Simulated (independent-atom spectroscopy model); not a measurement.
Calculated for a thin film: kinematic factor at the mean atomic weight, Rutherford cross section in the laboratory frame with L'Ecuyer screening, area = atoms × cross section. Energy loss, isotope splitting and nuclear resonances are left out, resolution is ideal, and atoms about as light as the ion give no peak. Conditions: 2.3 MeV ⁴He ions, scattering angle 170°.

**Question.** Which composition gives this spectrum?

| energy (keV) | relative intensity |
| --- | --- |
| 2053 | 16.3 |
| 2118 | 100.0 |

In this model the signal per atom, relative to the largest, is 0.569 for the peak at 2053, 1.00 for the peak at 2118.

A. Ce₃Ir
B. Ce₇Ir₃
C. CeIr₅
D. Ce₂Ir₇

**Answer.** D. Assignments: 2053 Ce, 2118 Ir. Intensity over signal per atom gives Ce 16.3/0.569 ≈ 29, Ir 100.0/1.00 ≈ 100, in the ratio 2 : 7.
